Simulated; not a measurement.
A starting guess for Li:

```xyz
1
Lattice="-1.7450 1.7450 1.7450 1.7450 -1.7450 1.7450 1.7450 1.7450 -1.7450" Properties=species:S:1:pos:R:3 pbc="T T T"
Li     0.0000     0.0000     0.0000
```

### Question
What pressure does plane-wave PAW r²SCAN+D4 find here?

### Answer
-0.2 GPa.

### Question
Cell and atoms are relaxed under the start's symmetry. What changes?

### Answer
The volume shrinks by 1.7 % and the energy changes by 0 meV/atom; space group Im-3m. Structure at the end of this first relaxation, on a coarse k-mesh:
```xyz
1
Lattice="-1.7350 1.7350 1.7350 1.7350 -1.7350 1.7350 1.7350 1.7350 -1.7350" Properties=species:S:1:pos:R:3 pbc="T T T"
Li     0.0000     0.0000     0.0000
```

The r²SCAN+D4 relaxation kept the symmetry of its start. The pairwise dispersion correction was not fitted to metals.

Potentials: the later of the program's two PAW sets.
